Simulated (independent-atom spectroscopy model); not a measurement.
Simulated for a thin specimen: atoms × partial cross section (first Born approximation, Dirac-Hartree-Slater continuum), single scattering, no white lines or giant resonances. Listed are K, p, d and f edges from 35 to 3200 eV; where a pair is split by more than 0.35 of the window only the lower edge is given, and overlap of windows is ignored. Conditions: 80 keV beam, collection semi-angle 10 mrad, window 100 eV.

Problem. Every element of the compound shows at least one peak. Which elements are present, and in what ratio?

```tsv
edge (eV)	relative intensity
53	100.0
454	7.7
707	4.8
```

In this model the signal per atom, relative to the largest, is 1.00 for the peak at 53, 0.155 for the peak at 454.

Solution. TiFe₂. Assignments: 53 Fe M2,3, 454 Ti L2,3, 707 Fe L2,3. Intensity over signal per atom gives Fe 100.0/1.00 ≈ 100, Ti 7.7/0.155 ≈ 50, in the ratio 2 : 1.
